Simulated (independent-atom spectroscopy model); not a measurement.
X-ray reflectivity of La₂O₃ / GaAs

Simulated: specular X-ray reflectivity by Parratt recursion with Névot-Croce roughness and Henke factors; no beam divergence or background; θ is the grazing angle of incidence, not 2θ. Photon energy 10000 eV; layers from the top.

```tsv
layer	density (g/cm³)	thickness (nm)	roughness of its top (nm)
La₂O₃	6.18	2.93	0.77
GaAs	5.32	substrate	0.33
```

(θ (°), log₁₀ R): (0.100, -0.03), (0.150, -0.05), (0.200, -0.08), (0.250, -0.46), (0.300, -1.17), (0.350, -1.54), (0.400, -1.82), (0.450, -2.05), (0.500, -2.25), (0.550, -2.44), (0.600, -2.61), (0.650, -2.79), (0.700, -2.97), (0.750, -3.14), (0.800, -3.33), (0.850, -3.52), (0.900, -3.72), (0.950, -3.93), (1.000, -4.15), (1.050, -4.40), (1.100, -4.67), (1.150, -4.98), (1.200, -5.33), (1.250, -5.73), (1.300, -6.16), (1.350, -6.38), (1.400, -6.27), (1.450, -6.11), (1.500, -6.00), (1.550, -5.95), (1.600, -5.94), (1.650, -5.96), (1.700, -6.00), (1.750, -6.06), (1.800, -6.14), (1.850, -6.23), (1.900, -6.33), (1.950, -6.44), (2.000, -6.56), (2.050, -6.67)

The reflectivity stays below one half from 0.25° on. Away from its ends the grid shows 1 minimum deeper than 0.02 in log₁₀ R, and log₁₀ R is -6.7 at 2.05°.
